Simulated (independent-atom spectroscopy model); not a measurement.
Calculated for a thin film: kinematic factor at the mean atomic weight, Rutherford cross section in the laboratory frame with L'Ecuyer screening, area = atoms × cross section. Energy loss, isotope splitting and nuclear resonances are left out, resolution is ideal, and atoms about as light as the ion give no peak. Conditions: 2.3 MeV ⁴He ions, scattering angle 170°.

**Question.** Which composition gives this spectrum?

```csv
energy (keV),relative intensity
1918,34.1
1981,100.0
```

In this model the signal per atom, relative to the largest, is 0.683 for the peak at 1918, 1.00 for the peak at 1981.

A. SrPd₅
B. SrPd₂
C. Sr₂Pd
D. SrPd

**Answer.** B. Assignments: 1918 Sr, 1981 Pd. Intensity over signal per atom gives Sr 34.1/0.683 ≈ 50, Pd 100.0/1.00 ≈ 100, in the ratio 1 : 2.
